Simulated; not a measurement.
With r²SCAN in a plane-wave PAW code, InPd in the nearly CsCl type structure (P4/mmm) relaxes to a = 3.266 Å, c = 3.276 Å. Against the elements it lies at -0.57 eV/atom, with no fitted shifts.

Electronic character: metallic (no gap). Gap from r²SCAN with spin–orbit coupling: none (metallic).

An equation-of-state fit gives a bulk modulus of 131 GPa. Bader charges are In +0.62, Pd -0.62 e.

The cell lies within 0.08 Å of space group Pm-3m (CsCl type), so the lower symmetry may be a remainder of the relaxation. The r²SCAN relaxation kept the symmetry of its start. No spin polarisation was allowed. Axis ratios of metals converge slowly with the k-mesh, so a and c are less sure than the volume. The references are the lowest solids computed at this level, not always the standard phases. Spin–orbit coupling is left out wherever it is not named.

Potentials: the earlier of the program's two PAW sets. The files were generated under PBE; for other functionals the program regenerates the frozen cores, and for LDA and PBEsol the local potential too.
